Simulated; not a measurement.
SrO:
```
CELL_PARAMETERS angstrom
      3.55485     0.00000     0.00000
      0.00000     3.55485     0.00000
      0.00000     0.00000    31.00000
ATOMIC_POSITIONS crystal
  Sr 0.00000 0.50000 0.45855
  O  0.50000 0.00000 0.46193
  O  0.00000 0.50000 0.53807
  Sr 0.50000 0.00000 0.54145
```
Free-standing layer in the xy plane with vacuum along z and no interaction between images.

Relaxed with r²SCAN+D4.

Question: All from r²SCAN+D4 in a plane-wave PAW code, unless another level is named. Give the HSE06 gap on the r²SCAN+D4 cell.

Answer: 3.12 eV.

Question: What about the electron effective mass with spin–orbit coupling, in the valley at Γ?

Answer: 0.87 mₑ.

Question: And the band gap?

Answer: 2.50 eV (direct).

Question: Give the hole effective masses along Γ–X, in the valley at Γ.

Answer: band 1: 0.89 mₑ; band 2: 0.48 mₑ. The two bands meet at Γ and are warped: along Γ–M band 1 is much heavier and band 2 lighter.

Space group P4/nmm (square). The layer was typed in or built on a layer type; whether it exists free-standing was not checked. Symmetry was held in the r²SCAN+D4 relaxation; its stability against distortions is not shown here. Spin–orbit coupling is left out wherever it is not named.

Potentials: the later of the program's two PAW sets.
